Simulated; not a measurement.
# Sc₂NO₂: competing structures

Level of theory: DFT PBE, scalar-relativistic, plane waves, PAW. All cells share a 420 eV cutoff and Γ-centred k meshes spaced at most about 0.3 Å⁻¹ (about 0.25 or finer for metals, 2π included). Spin is collinear in cells that carry moments; the others ran without spin or lost their moments.

Formation energies are uncorrected and refer to the elements' standard structures at the same level (N₂, O₂ as molecules).

Temperature and zero-point effects are left out. The comparison covers the computed candidates alone. In P-6m2 an odd number of electrons in the primitive cell allows no gap without spin; a larger cell or a magnetic state could open one. A magnetic state wasn't ruled out in cells without spin, among them P-6m2. Another magnetic order may lie lower.

Invented guesses were relaxed alike, and ends that match in structure, energy and magnetic state were merged. ΔE counts from the first row. Coordination counts N or O atoms around Sc (for each partner element, those within 1.25 times its shortest distance or 1.15 times the sum of covalent radii, where it is the nearest in units of that sum or under 1.3; a plus sign parts groups by distance over the sum of covalent radii). The ends were matched against large subsets of the Crystallography Open Database and the Materials Project, so a missing match doesn't prove that a structure is unreported.

```csv
#,reached from,type and space group,atoms,Å³/atom,coordination,ΔE (meV/atom),gap on mesh (eV),moments,in databases
1,Sc2NCl2 type (P-3m1),P-3m1 (No. 164),5,11.5,Sc 7,0,0.00,"parallel, 0.6 μB",no match
2,CeSi2Ni2 type (I4/mmm),I4/mmm (No. 139),5,12.8,Sc 4+4,458,0.00,"parallel, 0.9 μB",no match
3,ErFe2Si2 type (I4/mmm),I4/mmm (No. 139),5,11.9,Sc 4+4,561,0.00,"parallel, 0.5 μB",no match
4,Tm2InAu2 type (P4/mbm),P4/mbm (No. 127),10,10.4,Sc 10,761,0.00,none,no match
5,La2Ni2I type (P-6m2),P-6m2 (No. 187),5,11.0,Sc 9,1000,0.00,none,no match
```

The lowest: Space group P-3m1 (No. 164), trigonal, a = 3.397 Å, c = 5.739 Å. Sc is surrounded by 3 O at 2.06 Å, 1 O at 2.30 Å and 3 N at 2.41 Å; N is surrounded by 6 Sc at 2.41 Å and 6 O at 2.82 Å; O has 3 Sc at 2.06 Å, 1 Sc at 2.30 Å, 3 O at 2.58 Å and 3 N at 2.82 Å. Its energy over the elements is −2.39 eV/atom. A negative formation energy is needed for stability but isn't enough: competing phases decide. An observed structure of this formula, if there is one, may be missing.

```cif
data_structure
_symmetry_space_group_name_H-M 'P-3m1'
_symmetry_Int_Tables_number 164
_cell_length_a 3.3972
_cell_length_b 3.3972
_cell_length_c 5.7387
_cell_angle_alpha 90.000
_cell_angle_beta 90.000
_cell_angle_gamma 120.000
_cell_volume 57.36
loop_
_atom_site_label
_atom_site_type_symbol
_atom_site_symmetry_multiplicity
_atom_site_Wyckoff_symbol
_atom_site_fract_x
_atom_site_fract_y
_atom_site_fract_z
_atom_site_occupancy
Sc1 Sc 2 d 0.66667 0.33333 0.74534 1
N1 N 1 b 0.00000 0.00000 0.50000 1
O1 O 2 d 0.66667 0.33333 0.14631 1
```

The second: Space group I4/mmm (No. 139), tetragonal, a = 3.472 Å, c = 10.590 Å. Sc is surrounded by 4 O at 2.04 Å and 4 N at 2.92 Å; N has 8 Sc at 2.92 Å and 8 O at 3.17 Å; O has 4 Sc at 2.04 Å, 4 O at 2.46 Å and 4 N at 3.17 Å. Counting N or O atoms around Sc, the first has Sc 7 and the second has Sc 4+4. Cells relaxed within their symmetry can be saddle points. Some structure types and database cells were kept out of the candidates from the start, so a known form may be missing.
